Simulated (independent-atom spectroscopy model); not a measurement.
## Ion backscattering of CuAg₄TeO₆

Material: CuAg₄TeO₆, density 7.313 g/cm³ (from a DFT-relaxed cell). Calculated for a thin film: kinematic factor at the mean atomic weight, Rutherford cross section in the laboratory frame with L'Ecuyer screening, area = atoms × cross section. Energy loss, isotope splitting and nuclear resonances are left out, resolution is ideal, and atoms about as light as the ion give no peak.

Input settings:

```yaml
task: "rbs"
elements: ["Cu", "Ag", "Te", "O"]
counts: [1, 4, 1, 6]
density: 7.313   # g/cm^3
ion: "He"
ion_energy: 2.0   # MeV
scattering_angle: 170   # deg
```

Conditions: 2 MeV ⁴He ions, scattering angle 170°.

```csv
energy (keV),assignment,relative intensity,kinematic factor,cross section (b/sr)
725,O,3.9,0.3625,0.0741
1557,Cu,9.5,0.7785,1.09
1726,Ag,100.0,0.8630,2.87
1766,Te,30.6,0.8829,3.52
```

Problem. How do the shares of the listed intensity compare with the atomic fractions?

Solution. Ag: 69.5 % of the intensity, 33.3 % of the atoms; Te: 21.2 % of the intensity, 8.3 % of the atoms; Cu: 6.6 % of the intensity, 8.3 % of the atoms; O: 2.7 % of the intensity, 50.0 % of the atoms. The Rutherford cross section grows roughly as Z².
